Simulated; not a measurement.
ZrGe2 (Cmcm), relaxed with PBEsol (plane waves, PAW): a = 3.797 Å, b = 14.912 Å, c = 3.763 Å, α = 90.00°, β = 90.00°, γ = 90.00°.

| Item | Result |
|---|---|
| ΔH_f (eV/atom) | -0.70 |

Q: The same phase is relaxed and computed with LDA in the same code. What are the cell and these values now?

A: a = 3.7624 Å, b = 14.8321 Å, c = 3.7310 Å, α = 90.00°, β = 90.00°, γ = 90.00°.

ΔH_f (eV/atom): -0.71

Standing as an ambient phase not checked: ZrGe2, Cmcm (Zr on 4c, Ge on 4c, Ge on 4c). All cells were relaxed under the symmetry of their starts (and spin orders); stability against distortions was not tested throughout. Rows with no word on spin ran without spin polarisation. Scalar-relativistic: spin–orbit coupling is off unless named, which matters more the heavier the elements.

Potentials: the later of the program's two PAW sets.

The program is a plane-wave DFT code.

Formation energies count from the lowest solids of the elements computed at the same level, not from gases.
